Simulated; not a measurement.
PtW (L1₀ or tetragonal B2, space group No. 123), DFT-PBEsol with PAW potentials, all energies at zero smearing, with the estimated change up to a 700 eV cutoff added, with one set of potentials and settings (totals compare only within such a set). Cell of 2 atoms (1 Pt, 1 W): -22643.369 eV.

| element | reference phase | E (eV/atom) |
|---|---|---|
| Pt | Fm-3m, 1 atoms in the cell | -12385.3838 |
| W | Im-3m, 1 atoms in the cell | -10257.5790 |

Formation energy per atom, worked out: (-22643.369 − 1×(-12385.3838) − 1×(-10257.5790))/2 = -0.203 eV/atom (-20 kJ per mol of atoms), at 0 K, without zero-point energy or fitted corrections.

Space group P4/mmm (L1₀ or tetragonal B2). The start of the workflow was typed in or built on a structure type; neither database checked (COD, Materials Project) lists it. Its standing as an ambient phase is unchecked. Symmetry was held in the PBEsol relaxation; of distortions, only those at the zone centre were tested. The run is not spin-polarised. The references are the lowest solids computed at this level, not always the standard phases. Spin–orbit coupling is left out wherever it is not named.

Potentials: the earlier of the program's two PAW sets. The files were generated under PBE; for other functionals the program regenerates the frozen cores, and for LDA and PBEsol the local potential too.
